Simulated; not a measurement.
## CdO, first-principles data

CdO:
```cif
data_Cd6O6
_chemical_formula_sum 'Cd6 O6'
_space_group_name_H-M_alt 'Pm-3n'
_space_group_IT_number 223
_space_group_name_Hall '-P 4n 2 3'
_cell_length_a 6.28845
_cell_length_b 6.28845
_cell_length_c 6.28845
_cell_angle_alpha 90.000
_cell_angle_beta 90.000
_cell_angle_gamma 90.000
loop_
_atom_site_label
_atom_site_type_symbol
_atom_site_symmetry_multiplicity
_atom_site_Wyckoff_symbol
_atom_site_fract_x
_atom_site_fract_y
_atom_site_fract_z
_atom_site_occupancy
Cd1 Cd 6 c 0.00000 0.50000 0.25000 1
O1 O 6 d 0.00000 0.25000 0.50000 1
```

Space group Pm-3n (No. 223); conventional cell a = 6.2884 Å, b = 6.2884 Å, c = 6.2884 Å, α = 90.00°, β = 90.00°, γ = 90.00°.

Method: PBE (plane waves, PAW). Geometry: relaxed at this level of theory. Other levels are named where they apply.

### Cell and energy

```yaml
volume_per_atom: 20.72 Å³
density: 5.14 g/cm³
Formation energy from the elements (no fitted shifts): -0.94 eV/atom
```

### Electronic structure

```yaml
band_gap: 0.31 eV (direct)
valence_band_maximum: at Γ
conduction_band_minimum: at Γ
electron_effective_mass: 0.081 mₑ (isotropic)
Electron effective mass with spin–orbit coupling: 0.081 mₑ (isotropic)
Hole effective mass, band 1 of 3 at the edge: 4.3 along [100], 4.3 along [110], 1.7 along [111] (mₑ)
Hole effective mass, band 2 of 3 at the edge: 4.3 along [100], 1.3 along [110], 1.7 along [111] (mₑ)
Hole effective mass, band 3 of 3 at the edge: 0.081 along [100], 0.085 along [110], 0.086 along [111] (mₑ)
Hole effective mass with spin–orbit coupling: 0.24 mₑ (isotropic)
Gap with spin–orbit coupling: 0.30 eV
```

### Mechanics

```yaml
Bulk modulus (Birch–Murnaghan fit): 74.7 GPa
Pressure derivative B′: 4.6
```

The start of the workflow was typed in or built on a structure type; neither database checked (COD, Materials Project) lists it. It is not the phase usual at ambient conditions (space group No. 225). Symmetry was held in the PBE relaxation; its stability against distortions is not shown here. The volume moved by 22 % from the start of the relaxation. The references are the lowest solids computed at this level, not always the standard phases (solids in place of the gases). Spin–orbit coupling is left out wherever it is not named.

Potentials: the earlier of the program's two PAW sets.
